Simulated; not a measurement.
The end point of a relaxation of FeGe₂. Computed with r2SCAN (plane waves to 500 eV, PAW, scalar-relativistic).

```xyz
6
Lattice="-2.9641 2.9641 2.4568 2.9641 -2.9641 2.4568 2.9641 2.9641 -2.4568" Properties=species:S:1:pos:R:3 pbc="T T T"
Ge     0.9160     3.8801     0.0000
Ge     0.9160     2.0481     2.4568
Ge     2.0481     0.9160     0.0000
Ge     2.0481    -0.9160     2.4568
Fe     0.0000     0.0000     1.2284
Fe     0.0000     0.0000     3.6851
```

Determine the symmetry and give the standard cell with its independent sites.

Space group I4/mcm (No. 140); a = b = 5.9282 Å, c = 4.9135 Å, α = β = γ = 90.00°

```
atom  site  symmetry       x       y       z
----  ----  --------  ------  ------  ------
Ge      8h      m.2m  0.3455  0.1545  0.0000
Fe      4a       422  0.0000  0.0000  0.2500
```

This is the AFLOW prototype A2B_tI12_140_h_a (C16, as in Al2Cu).

Give the shortest distances between elements (the closest pairs, up to four, under 3.6 Å).

Fe–Fe 2.46 Å; Fe–Ge 2.56 Å; Ge–Ge 2.59 Å.

| Property | Value |
|---|---|
| Volume per atom | 14.39 Å³ |
| Band gap | zero (metallic) |
| Density of states at the Fermi level | about 0.41 states/eV/atom (0.05 eV Fermi–Dirac broadening, 12×12×12 k-mesh) |
| Magnetic moment | net 0.57 μB/atom, ferromagnetic |

Spin state reached: ferromagnetic (net 0.57 μB/atom), from parallel starting moments; other spin orders were not run from this start. r2SCAN tends to overstate moments in metals.

The run could not lose the symmetry of its start.

The first start was generated by placing the elements on the sites of a structure type. Materials Project lists a structure of FeGe2 in the same space group, I4/mcm (No. 140); the sites were not compared with it, nor with measured phases.
